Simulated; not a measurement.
Polymorphs of BN, each relaxed with plane-wave PAW LDA:

A: zinc blende (F-43m)
a = 3.5798 Å, b = 3.5798 Å, c = 3.5798 Å, α = 90.00°, β = 90.00°, γ = 90.00°

| atom | site | symmetry | x | y | z |
|---|---|---|---|---|---|
| B | 4a | -43m | 0.0000 | 0.0000 | 0.0000 |
| N | 4d | -43m | 0.7500 | 0.7500 | 0.7500 |

B: R3m
a = b = 2.488 Å, c = 9.678 Å, α = β = 90.00°, γ = 120.00°

```tsv
atom	site	symmetry	x	y	z
B	3a	3m	0.0000	0.0000	0.0003
N	3a	3m	0.0000	0.0000	0.6673
```

Task: Put the candidates in order of energy per atom at 0 K, lowest first, for LDA.

Result: A (+0 meV/atom), B (+59 meV/atom)

Task: Give each one's gap.

Result: A 4.39 eV; B 3.95 eV.

Not the usual ambient phase: A and B (that is layered hexagonal BN, not among the candidates). Weakly bound layers, chains or molecules computed without a dispersion correction, so cells and soft constants are ill determined: B. All cells were relaxed under the symmetry of their starts (and spin orders); stability against distortions was not tested throughout.

Energies hold the estimated change up to a 700 eV cutoff; steps of a few meV lie near the error of the meshes.

Potentials: the earlier of the program's two PAW sets. The files were generated under PBE; for other functionals the program regenerates the frozen cores, and for LDA and PBEsol the local potential too.
